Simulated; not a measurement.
OsSi (space group P2_13)

```
OsSi
1.0
    9.44122     0.00000     0.00000
    4.72061     4.72061     0.00000
    0.00000     0.00000     4.72061
Si Os
8 8
Direct
  0.91369   0.33631   0.66369
  0.41369   0.33631   0.66369
  0.83631   0.66369   0.16369
  0.33631   0.66369   0.16369
  0.25000   0.16369   0.33631
  0.75000   0.16369   0.33631
  0.00000   0.83631   0.83631
  0.50000   0.83631   0.83631
  0.12474   0.62526   0.37474
  0.62474   0.62526   0.37474
  0.12526   0.37474   0.87474
  0.62526   0.37474   0.87474
  0.75000   0.87474   0.62526
  0.25000   0.87474   0.62526
  0.00000   0.12526   0.12526
  0.50000   0.12526   0.12526
```

The atoms are displaced by Q × the pattern below (from a DFPT mode at M = (0.5, 0.5, 0.0), largest move 1; Q in Å), at fixed cell. It is one choice among 2 degenerate patterns. (q is in reciprocal vectors of the primitive cell; the cell shown is doubled to hold the pattern.)

```tsv
atom	x	y	z
Si1	-0.084	0.165	0.010
Si2	0.084	-0.165	-0.010
Si3	0.084	-0.165	0.010
Si4	-0.084	0.165	-0.010
Si5	0.407	0.372	0.834
Si6	-0.407	-0.372	-0.834
Si7	0.407	0.372	-0.834
Si8	-0.407	-0.372	0.834
Os9	-0.056	-0.040	0.093
Os10	0.056	0.040	-0.093
Os11	-0.056	-0.040	-0.093
Os12	0.056	0.040	0.093
Os13	-0.014	0.002	0.018
Os14	0.014	-0.002	-0.018
Os15	0.014	-0.002	0.018
Os16	-0.014	0.002	-0.018
```

The numbers are results of LDA (plane waves to 420 eV, PAW, scalar-relativistic), not measurements. k mesh 7×7×7 (Γ-centred), Fermi-Dirac smearing 0.05 eV. The energy includes the smearing's −TS. OsSi is run without spin polarisation. OsSi was relaxed with its symmetry unable to fall. Spin-orbit coupling is left out, though Os is heavy. The zero of ΔE is the undisplaced structure.

The scan covers Q from -0.180 to 0.180 Å in 13 points.

Q: Which space group does the distorted structure have?

A: P2_1 (No. 4), lowered from P2_13.

Q: Is this a single well or a double well?

A: A single well with its minimum at or next to zero displacement.

Q: What is the energy change at Q = 0.180 Å?

A: 672 meV/cell.

Q: What harmonic wavenumber does the curvature at Q = 0 give?

A: 298 cm⁻¹.

(A displaced cell: forces are minus the slopes of the energy, force constants its curvatures, and phonons follow from these.)
